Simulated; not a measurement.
Starting cell, hypothetical NbP (CsCl type):

```
CELL_PARAMETERS angstrom
      6.15833     0.00000     0.00000
      3.07917     3.07917     0.00000
      0.00000     0.00000     3.07917
ATOMIC_POSITIONS crystal
  Nb 0.00000 0.00000 0.00000
  Nb 0.50000 0.00000 0.00000
  P  0.00000 0.50000 0.50000
  P  0.50000 0.50000 0.50000
```

A phonon eigenvector at M = (0.5, 0.5, 0.0) is frozen into this cell: atom i moves by Q times the vector below, so Q is the largest atomic displacement, in Å. The cell is held. It is one choice among 2 degenerate patterns. (q is in reciprocal vectors of the primitive cell; the cell shown is doubled to hold the pattern.)

```csv
atom,x,y,z
Nb1,0.000,-1.000,0.000
Nb2,0.000,1.000,0.000
P3,-0.667,0.000,0.000
P4,0.667,0.000,0.000
```

Level of theory: PBEsol (plane waves to 420 eV, PAW, scalar-relativistic). k mesh 15×15×15 (Γ-centred), Fermi-Dirac smearing 0.05 eV. E stands for the smeared free energy. With partly filled bands, energies and forces of such displacements shift with the k mesh and the smearing. NbP is run without spin polarisation. NbP was placed on the CsCl prototype; in this space group it isn't among the measured cells at hand, so it is a hypothetical phase, unless it forms under other conditions. NbP was relaxed with its symmetry unable to fall. ΔE is measured from the undisplaced structure. The last digit holds for this mesh only.

```json
[
 {"Q (Å)": "-0.2800", "ΔE (meV/cell)": "1004.2"},
 {"Q (Å)": "-0.2333", "ΔE (meV/cell)": "680.9"},
 {"Q (Å)": "-0.1867", "ΔE (meV/cell)": "withheld"},
 {"Q (Å)": "-0.1400", "ΔE (meV/cell)": "238.1"},
 {"Q (Å)": "-0.0933", "ΔE (meV/cell)": "104.6"},
 {"Q (Å)": "-0.0467", "ΔE (meV/cell)": "26.1"},
 {"Q (Å)": "0.0000", "ΔE (meV/cell)": "0.0"},
 {"Q (Å)": "0.0467", "ΔE (meV/cell)": "26.1"},
 {"Q (Å)": "0.0933", "ΔE (meV/cell)": "104.6"},
 {"Q (Å)": "0.1400", "ΔE (meV/cell)": "238.1"},
 {"Q (Å)": "0.1867", "ΔE (meV/cell)": "withheld"},
 {"Q (Å)": "0.2333", "ΔE (meV/cell)": "680.9"},
 {"Q (Å)": "0.2800", "ΔE (meV/cell)": "1004.2"}
]
```

Fit an even polynomial form (powers 2, 4, 6) to the given rows and predict ΔE at Q = 0.1867.

Least squares on the 11 given rows: ΔE = (11960)·Q² + (8353)·Q⁴ + (30730)·Q⁶, in meV/cell with Q in Å; root-mean-square residual 0.23 meV/cell. At 0.1867 the fit gives 428.3 meV/cell; the calculation gives 429.3 meV/cell, so the interpolation is off by -1.0 (-0.2 %). The quadratic term alone would give 416.9 meV/cell.

(A displaced cell: forces are minus the slopes of the energy, force constants its curvatures, and phonons follow from these.)
